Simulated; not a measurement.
MoSe:
```yaml
crystal:
  lattice:
    - [3.10694, 0.00000, 0.00000]
    - [0.00000, 3.10694, 0.00000]
    - [0.00000, 0.00000, 3.10694]
  atoms:
    - { symbol: Mo, position: [0.00000, 0.00000, 0.00000] }
    - { symbol: Se, position: [0.50000, 0.50000, 0.50000] }
```

Relaxed with PBEsol. Special points in fractions of this cell's reciprocal vectors: Γ (0.000, 0.000, 0.000); X (0.000, 0.500, 0.000); M (0.500, 0.500, 0.000); R (0.500, 0.500, 0.500).

Question: List the band energies nearest the Fermi level at these points for DFT-PBEsol with spin–orbit coupling with PAW potentials.

Answer: In eV from the Fermi level; about four levels below and three above (degenerate sets whole), none deeper than 8.9 eV; points with the same levels are listed once.

```tsv
k	below	above
Γ	-1.72 -1.72 -1.72 -1.72	0.57 0.57 0.57 0.57
X	-3.81 -3.81 -2.86 -2.86	0.94 0.94 2.04 2.04
M	-1.06 -1.06 -0.33 -0.33	0.37 0.37 2.35 2.35
R	-7.88 -7.88 -7.88 -7.88	2.46 2.46 2.46 2.46
```

Space group Pm-3m (CsCl type). The cell is a constructed one: a structure type filled with these elements; neither database checked (COD, Materials Project) lists it. Whether it is the stable phase at ambient conditions was not checked. The PBEsol relaxation kept the symmetry of its start; its stability against distortions is not shown here. The run is not spin-polarised.

Potentials: the earlier of the program's two PAW sets. The files were generated under PBE; for other functionals the program regenerates the frozen cores, and for LDA and PBEsol the local potential too.
